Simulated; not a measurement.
ZnInNO:
```cif
data_InNOZn
_chemical_formula_sum 'In1 Zn1 O1 N1'
_space_group_name_H-M_alt 'P3m1'
_space_group_IT_number 156
_space_group_name_Hall 'P 3 -2"'
_cell_length_a 3.43928
_cell_length_b 3.43928
_cell_length_c 5.39802
_cell_angle_alpha 90.000
_cell_angle_beta 90.000
_cell_angle_gamma 120.000
loop_
_atom_site_label
_atom_site_type_symbol
_atom_site_symmetry_multiplicity
_atom_site_Wyckoff_symbol
_atom_site_fract_x
_atom_site_fract_y
_atom_site_fract_z
_atom_site_occupancy
In1 In 1 b 0.33333 0.66667 0.51024 1
Zn1 Zn 1 c 0.66667 0.33333 0.99672 1
O1 O 1 b 0.33333 0.66667 0.11100 1
N1 N 1 c 0.66667 0.33333 0.63204 1
```

Relaxed with PBEsol.

**Question.** Decompose the optical modes at the zone centre into irreducible representations, and say which are infrared and Raman allowed.

**Answer.** Point group 3m: Γ_opt = 3A1 + 3E. Infrared: A1, E. Raman: A1, E.

**Question.** Assign frequencies (DFPT, PBEsol in a plane-wave PAW code).

**Answer.** E 89, A1 230, E 277, A1 394, E 550, A1 555 cm⁻¹.

The start of the workflow was typed in or built on a structure type; neither database checked (COD, Materials Project) lists it. Its standing as an ambient phase is unchecked. Symmetry was held in the PBEsol relaxation; whether a distortion lowers the energy is not shown. As this level gives no gap, phonon frequencies hold no LO–TO term and depend on the k-mesh and smearing (Fermi–Dirac, 0.1 eV here).

Potentials: the earlier of the program's two PAW sets. The files were generated under PBE; for other functionals the program regenerates the frozen cores, and for LDA and PBEsol the local potential too.
